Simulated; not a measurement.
Given:

Mo$_{2}$N:
Space group I4₁/amd, origin choice 1 (No. 141); a = b = 4.2540 Å, c = 7.9286 Å, α = β = γ = 90.00°

```tsv
atom	site	symmetry	x	y	z
Mo	8e	2mm.	0.0000	0.0000	0.2365
N	4b	-4m2	0.0000	0.0000	0.5000
```
(The calculation used a cell of 6 atoms; values per cell refer to that cell.)

This is the r²SCAN-relaxed structure.

Problem. All from r²SCAN in a plane-wave PAW code, unless another level is named. Give the electronic character.

Solution. metallic (no gap).

Problem. Give the density of states at the Fermi level.

Solution. 0.69 states/eV per atom (mean over ±0.08 eV).

Problem. What about the formation energy from the elements (no fitted shifts)?

Solution. -0.31 eV/atom.

Problem. Give the gap with spin–orbit coupling.

Solution. none (metallic).

Space group I4_1/amd (anti-anatase). The first step of the workflow began from a Materials Project structure, measured or hypothetical; the Crystallography Open Database files this formula in space group No. 141, but the cells were not matched. Its standing as an ambient phase is unchecked. The r²SCAN relaxation kept the symmetry of its start; whether a distortion lowers the energy is not shown. The run is not spin-polarised. The references are the lowest solids computed at this level, not always the standard phases (solids in place of the gases). Scalar-relativistic: spin–orbit coupling is off unless named, which matters more the heavier the elements.

Potentials: the earlier of the program's two PAW sets.
